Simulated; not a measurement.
The relaxed structure here is a generated cell of TiAl3: the first start was made by a random draw of sites in a space group, and the end was not matched to a known phase here, so it may be hypothetical. Known forms of TiAl3 include space group No. 139.

One stationary structure of TiAl₃. The numbers are results of r2SCAN (plane waves to 500 eV, PAW, scalar-relativistic), not measurements.

```
CELL_PARAMETERS angstrom
      2.51126     1.44988     6.26734
     -2.51126     1.44988     6.26734
      0.00000    -2.89975     6.26734
ATOMIC_POSITIONS crystal
  Al 0.29026 0.29026 0.29026
  Al 0.70974 0.70974 0.70974
  Al 0.00000 0.00000 0.50000
  Al 0.50000 0.00000 0.00000
  Al 0.00000 0.50000 0.00000
  Al 0.00000 0.00000 0.00000
  Ti 0.56871 0.56871 0.56871
  Ti 0.43129 0.43129 0.43129
```

Find the space group and the Wyckoff positions (tolerance 0.01 Å).

Space group R-3m, hexagonal axes (No. 166); a = b = 5.023 Å, c = 18.802 Å, α = β = 90.00°, γ = 120.00°

| atom | site | symmetry | x | y | z |
|---|---|---|---|---|---|
| Al | 6c | 3m | 0.0000 | 0.0000 | 0.2903 |
| Al | 9d | .2/m | 0.5000 | 0.5000 | 0.5000 |
| Al | 3a | -3m | 0.0000 | 0.0000 | 0.0000 |
| Ti | 6c | 3m | 0.0000 | 0.0000 | 0.4313 |

Give the shortest distances between elements (the closest pairs, up to four, under 3.6 Å).

Al–Al 2.51 Å; Ti–Ti 2.58 Å; Al–Ti 2.65 Å.

The volume per atom is 17.11 Å³. The density is 3.12 g/cm³ and the band gap comes out as zero (metallic). The density of states at the Fermi level is about 0.68 states/eV/atom (0.05 eV Fermi–Dirac broadening, 11×11×11 k-mesh).

The run was done without spin polarisation, so magnetic order was not tested.

The run could not lose the symmetry of its start: the end is stationary, and may be a saddle point rather than a minimum.
